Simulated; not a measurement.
A starting guess for TiSiO:

```
CELL_PARAMETERS angstrom
      3.14480     0.00000     0.00000
      0.00000     3.14480     0.00000
      0.00000     0.00000     7.18250
ATOMIC_POSITIONS crystal
  Ti 0.00000 0.50000 0.73083
  Ti 0.50000 0.00000 0.26917
  Si 0.00000 0.00000 0.00000
  Si 0.50000 0.50000 0.00000
  O  0.50000 0.00000 0.62254
  O  0.00000 0.50000 0.37746
```

Spin-polarised; directions of the starting spins, atom by atom: ↑ ↑ 0 0 0 0.

Q: What pressure and largest force component does DFT-PBE with PAW potentials find here?

A: 6.7 GPa and 5.14 eV/Å.

Q: Cell and atoms are relaxed under the start's symmetry. What changes?

A: The volume grows by 0.1 % and the energy changes by -285 meV/atom; space group P4/nmm. Structure at the end of this first relaxation, on a coarse k-mesh:
```
CELL_PARAMETERS angstrom
      3.22155     0.00000     0.00000
      0.00000     3.22155     0.00000
      0.00000     0.00000     6.85254
ATOMIC_POSITIONS crystal
  Ti 0.00000 0.50000 0.68459
  Ti 0.50000 0.00000 0.31541
  Si 0.00000 0.00000 0.00000
  Si 0.50000 0.50000 0.00000
  O  0.50000 0.00000 0.60931
  O  0.00000 0.50000 0.39069
```

The start of the workflow was typed in or built on a structure type; neither database checked (COD, Materials Project) lists it. Its standing as an ambient phase is unchecked. Symmetry was held in the PBE relaxation; its stability against distortions is not shown here. The workflow began spin-polarised and lost its moments.

Potentials: the earlier of the program's two PAW sets.
